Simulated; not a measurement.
SrAg$_{5}$ in space group P6/mmm (No. 191; Sr on 1a, Ag on 2c, Ag on 3g), a = b = 5.754 Å, c = 4.670 Å, α = β = 90.00°, γ = 120.00°.

Relaxed with PBE.

Decompose the optical modes at the zone centre into irreducible representations, and say which are infrared and Raman allowed.

Point group 6/mmm: Γ_opt = 2A2u + B1g + B1u + B2u + 3E1u + E2g + E2u. Infrared: A2u, E1u. Raman: E2g.

Assign frequencies (DFPT, PBE (plane waves, PAW)).

A2u 47, B1u 53, E1u 72, E2g 81, E2u 101, E1u 108, B1g 127, E1u 130, A2u 169, B2u 176 cm⁻¹.

Subscripts of B labels follow the axes of the standard setting.

The first step of the workflow began from a Materials Project structure, measured or hypothetical; the Crystallography Open Database files this formula in space group No. 191, but the cells were not matched. Its standing as an ambient phase is unchecked. The PBE relaxation kept the symmetry of its start; of distortions, only those at the zone centre were tested. No spin polarisation was allowed. As this level gives no gap, phonon frequencies hold no LO–TO term and depend on the k-mesh and smearing (Fermi–Dirac, 0.1 eV here). Axis ratios of metals converge slowly with the k-mesh, so a and c are less sure than the volume.

Potentials: the later of the program's two PAW sets.
